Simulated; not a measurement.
A run. Input:

Input:
```yaml
crystal:
  lattice:
    - [0.0, 2.7615, 2.7615]
    - [2.7615, 0.0, 2.7615]
    - [2.7615, 2.7615, 0.0]
  atoms:
    - { symbol: Ba, position: [0.0, 0.0, 0.0] }
    - { symbol: O, position: [0.5, 0.5, 0.5] }
kpoints:
  mp_grid: { grid: [8, 8, 8] }
basis: { xc_grid: 2 }
hamiltonian:
  xc: pbesol
  pseudopotentials: { kind: paw }
scf:
  occupations: { method: gaussian, width: 0.05 }
relax:
  f_tol: 0.02
  max_steps: 150
  cell: {}
output: { eigenvalues: true }
```

Output (shortened):

```
Pseudopotential: Ba, paw, valence charge 10
Pseudopotential: O, paw, valence charge 6
Functional definition: PBEsol
Crystal: 2 atoms, lattice volume = 42.118 Å³
Basis set: ecut = 420 eV, 869 PW (Γ), exchange–correlation on 54×54×54 points (8 copies of the dense FFT grid, shifted against one another)
Bands: 12, of which v1, the nominal top of the filled ones, is band 8 counted from 1 (7 counted from 0)
Symmetry: 48 space group operations
Space group: Fm-3m (ITA 225), of the structure as read, at distance tolerance 3.5e-5 Å
k-points: 29 of 512
SCF 1 converged in 6 iterations: F = -6426.085553 eV  dr2 = 6.34e-10
relax step   1: F+E_penalty+E_count = -6426.08555297 eV  Δ(F+E_penalty+E_count) = +0.000e0 eV  max|allowed force component| = 0.0 eV/Å  Δτ_max = 0.0000 Å  P = -1.350 GPa  Ω = 42.118 Å³  (6 SCF iters, dr2 threshold 1.00e-7 eV, accepted)
Crystal: 2 atoms, lattice volume = 39.942 Å³
Basis set: ecut = 420 eV, 749 PW (Γ), exchange–correlation on 54×54×54 points (8 copies of the dense FFT grid, shifted against one another)
SCF 2 converged in 6 iterations: F = -6426.079316 eV  dr2 = 1.99e-11
relax step   2: F+E_penalty+E_count = -6426.07931647 eV  Δ(F+E_penalty+E_count) = +6.237e-3 eV  max|allowed force component| = 0.0 eV/Å  Δτ_max = 0.0000 Å  P = +3.101 GPa  Ω = 39.942 Å³  energy of the carried Pulay correction = +4.267e-3 eV  (6 SCF iters, dr2 …
Crystal: 2 atoms, lattice volume = 41.433 Å³
SCF 3 converged in 6 iterations: F = -6426.089964 eV  dr2 = 6.75e-12
relax step   3: F+E_penalty+E_count = -6426.08996374 eV  Δ(F+E_penalty+E_count) = -4.411e-3 eV  max|allowed force component| = 0.0 eV/Å  Δτ_max = 0.0000 Å  P = -0.079 GPa  Ω = 41.433 Å³  energy of the carried Pulay correction = +1.319e-3 eV  (6 SCF iters, accepted)
Crystal: 2 atoms, lattice volume = 41.391 Å³
SCF 4 converged in 6 iterations: F = -6426.090055 eV  dr2 = 3.92e-15
relax step   4: F+E_penalty+E_count = -6426.09005506 eV  Δ(F+E_penalty+E_count) = -9.132e-5 eV  max|allowed force component| = 0.0 eV/Å  Δτ_max = 0.0000 Å  P = +0.002 GPa  Ω = 41.391 Å³  energy of the carried Pulay correction = +1.400e-3 eV  (6 SCF iters, dr2 …
Crystal: 2 atoms, lattice volume = 41.391 Å³
SCF 5 converged in 6 iterations: F = -6426.088744 eV  dr2 = 5.97e-13
relax step   5: F+E_penalty+E_count = -6426.08874353 eV  Δ(F+E_penalty+E_count) = +1.312e-3 eV  max|allowed force component| = 0.0 eV/Å  Δτ_max = 0.0000 Å  P = -0.055 GPa  Ω = 41.391 Å³  stress off target by 5.47e-2 GPa  SCF on the basis re-selected at this …
Crystal: 2 atoms, lattice volume = 41.364 Å³
SCF 6 converged in 7 iterations: F = -6426.088802 eV  dr2 = 3.10e-16
relax step   6: F+E_penalty+E_count = -6426.08880177 eV  Δ(F+E_penalty+E_count) = -5.824e-5 eV  max|allowed force component| = 0.0 eV/Å  Δτ_max = 0.0000 Å  P = -0.002 GPa  Ω = 41.364 Å³  energy of the carried Pulay correction = +5.339e-5 eV  (7 SCF iters, dr2 …
Crystal: 2 atoms, lattice volume = 41.364 Å³
SCF 7 converged in 6 iterations: F = -6426.088664 eV  dr2 = 1.25e-11
relax step   7: F+E_penalty+E_count = -6426.08866372 eV  Δ(F+E_penalty+E_count) = +1.380e-4 eV  max|allowed force component| = 0.0 eV/Å  Δτ_max = 0.0000 Å  P = -0.004 GPa  Ω = 41.364 Å³  stress off target by 3.64e-3 GPa  SCF on the basis re-selected at this …
SCF converged after 6 iterations
Free energy (F): -6426.088664 eV
Harris-Foulkes:  -6426.088664 eV  (|F-HF|=9.09e-12)
Internal energy: -6426.088664 eV  (E = F + TS)
E sigma→0 (E₀):  -6426.088664 eV
Fermi energy:    9.708140 eV
--- Per-component energies (eV) ---
  E_band       = -11.497555
  E_kinetic    = 344.698855
  E_local      = -549.670052  (includes V_loc(G=0)·N_el)
  E_nonlocal   = 106.721428
  E_hartree    = 195.186548
  E_xc         = -241.617936
  E_vxc        = -231.583335  (∫ρ·V_xc dr)
  E_paw        = -5292.335906  (= ΣΔE_a)
  E_vpaw       = -72.039869  (= ΣTr[D̂ρ^β])
  E_aug_tail   = 0.002388  (compensation charges beyond the density's cutoff)
  E_ewald      = -989.260710
  E_core_change = 0.186721  (= ΣΔE_core)
  E_smearing   =  0.000000  (= −TS)
  E_closure    = 0.000000  (closes the sum)
  Σ components = -6426.088664   (vs F -6426.088664, Δ=0.00e0)
--- Forces (eV/Å), atoms counted from 1 ---
  atom   1  Ba     0.00000000     0.00000000     0.00000000
  atom   2  O      0.00000000     0.00000000     0.00000000
  max |Σ_I F_I| component: 0.0 eV/Å
--- Stress (GPa, compression-positive) ---
       -0.003638       0.000000       0.000000
        0.000000      -0.003638       0.000000
        0.000000       0.000000      -0.003638
  P = ⅓ Tr σ = -0.0036 GPa (-0.036 kbar)
--- Band table (eV; the first three rows and the last of 29) ---
  k-point 0: bands = ["-16.9693", "-6.2240", "-1.4090", "-1.4090", "-1.4090", "8.2465", "8.2465", "8.2465", "12.3178", "13.4661", "13.4661", "13.4661"]
  k-point 1: bands = ["-16.9281", "-6.3422", "-1.4502", "-1.4284", "-1.4284", "7.9211", "8.0582", "8.0582", "12.9556", "13.2470", "13.7380", "13.7380"]
  k-point 2: bands = ["-16.8257", "-6.6286", "-1.5431", "-1.4741", "-1.4741", "7.3127", "7.6518", "7.6518", "13.0750", "14.4872", "14.4872", "14.5581"]
  k-point 28: bands = ["-16.5896", "-6.6512", "-2.5909", "-2.5909", "-1.4840", "7.2980", "8.5454", "8.5454", "13.2219", "13.2219", "15.7702", "18.1618"]
--- Relaxed structure (5 steps of the walk, 4 accepted, 2 SCFs on fresh bases) ---
  F+E_penalty+E_count = -6426.08866372 eV   max|allowed force component| = 0.0 eV/Å   (the final SCF, on the basis selected at the relaxed cell)
  cell:  # Å, volume = 41.3639 Å³
    - [0.0, 2.744924764877228, 2.744924764877228]
    - [2.744924764877228, 0.0, 2.744924764877228]
    - [2.744924764877228, 2.744924764877228, 0.0]
  atoms:
    - { symbol: Ba, position: [4.0918835621994485e-47, -3.2091888616366815e-47, -4.190993142613513e-47] }
    - { symbol: O, position: [0.5, 0.5, 0.5] }
```

Cost: about 7 core-seconds (a rough figure) on shared cores.

The cell was relaxed with PBEsol under the symmetry of its start. Spin–orbit coupling is left out wherever it is not named.

Potentials: the later of the program's two PAW sets.

The program is a plane-wave DFT code.
